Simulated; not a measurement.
All numbers below come from an electronic-structure code, DFT PBE, scalar-relativistic, plane waves, PAW. Cutoff 420 eV, Γ-centred meshes of about 0.25 Å⁻¹ or finer for metals and 0.3 Å⁻¹ for insulators (2π included), Gaussian smearing. No spin polarisation.

This relaxed LiH₃O₂ cell comes from a structure search over trial cells.

```xyz
12
Lattice="3.7739 -4.1606 0.0000 3.7739 4.1606 0.0000 -1.1988 0.0000 3.0223" Properties=species:S:1:pos:R:3 pbc="T T T"
Li    3.1744   -2.8821    1.5112
Li    3.1744    2.8821    1.5112
H     1.3501    0.0000    1.0312
H     4.9988    0.0000    1.9911
H     1.8865    1.1001    2.6178
H     1.8865   -1.1001    2.6178
H     4.4624   -1.1001    0.4045
H     4.4624    1.1001    0.4045
O     3.7739    1.7279    0.0000
O     0.8730    0.0000    1.8811
O     3.7739   -1.7279    0.0000
O     5.4758    0.0000    1.1413
```

Question: Is this structure dynamically stable?

Answer: As far as tested, yes. The phonons on a 1×1×2 q mesh of the computed 12-atom cell show no imaginary mode. After random moves of the atoms it relaxes back. The optical modes at Γ run from 93 to 3634 cm⁻¹ without the long-range field that lifts LO modes in polar insulators, and the highest mode on the mesh lies at 3648 cm⁻¹. Li is surrounded by 4 O at 1.98–1.99 Å; around H on a site of symmetry m lies 1 O at 0.97 Å; around H on a site of symmetry 1 lies 1 O at 1.02 Å; around O on a site of symmetry 2 lie 2 H at 1.02 Å and 2 Li at 1.99 Å; 1 more site not described. It has the structure into which a cell as deposited in COD relaxes.

No dispersion correction is applied, so the spacing and binding between layers, chains or molecules are poorly described.

Wall times, where recorded: PBE cell relaxation (3 runs, 12 atoms), 13 to 15 s each on one thread; PBE phonon run, 75 s on 3 threads. They ran on AMD EPYC 9R45 (Zen 5). Launch command of the longest: `dft run input.yaml --threads 3 --pin off --max-ram 7680MiB --backend cpu --events-out ev --progress --plain --runs-dir out`. This isn't a like-for-like benchmark. The hosts were shared with other jobs. The program was a development build.
